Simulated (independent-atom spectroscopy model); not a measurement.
**Ho₅S₇: ion backscattering**

Material: Ho₅S₇, density 6.493 g/cm³ (from a DFT-relaxed cell). Calculated for a thin film: kinematic factor at the mean atomic weight, Rutherford cross section in the laboratory frame with L'Ecuyer screening, area = atoms × cross section. Energy loss, isotope splitting and nuclear resonances are left out, resolution is ideal, and atoms about as light as the ion give no peak.

Conditions: 1.5 MeV ⁴He ions, scattering angle 165°.

| energy (keV) | assignment | relative intensity | kinematic factor | cross section (b/sr) |
| --- | --- | --- | --- | --- |
| 916 | S | 7.9 | 0.6105 | 0.590 |
| 1363 | Ho | 100.0 | 0.9090 | 10.5 |
